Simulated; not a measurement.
A scan (energy against volume; even scaling of the relaxed cell, symmetry kept) gave these values. All values below come from PBEsol (plane waves to 420 eV, PAW, scalar-relativistic).

The bulk modulus at fixed cell shape B₀ (third-order Birch-Murnaghan fit) is 53.9 GPa. The pressure derivative B₀′ (fit) is 5.0 and the equilibrium volume of the fit is 27.29 Å³/atom.

**Question.** Of these crystals, all scanned alike, which one is it?
A. CrCuO₂ (delafossite type, space group R-3m)
B. InAgSe₂ (chalcopyrite)
C. CoSn (CoSn type, space group P6/mmm)
D. WC (WC type, space group P-6m2)

**Answer.** B, InAgSe₂ (chalcopyrite). The others have, for the bulk modulus at fixed cell shape: CrCuO2 190 GPa, WC 409 GPa, CoSn 146 GPa

All were relaxed with their symmetry unable to fall. CoSn is run without spin polarisation. CrCuO2 is run spin-polarised and with no Hubbard U. Relaxed CrCuO2 ends ferromagnetic. Relaxed InAgSe2 has the space group of a phase filed in the COD or a table of measured cells, and wasn't matched to it further. Spin-orbit coupling is left out. WC is run without spin polarisation. The magnetic order is the one the run started from; other orders were not tried. (This holds for the magnetic or f-shell members.) With the shape held, the modulus is that of even scaling; a crystal free to change shape is softer.

(A scan under strain: stresses follow from slopes of the energy per volume, elastic moduli from its curvatures.)
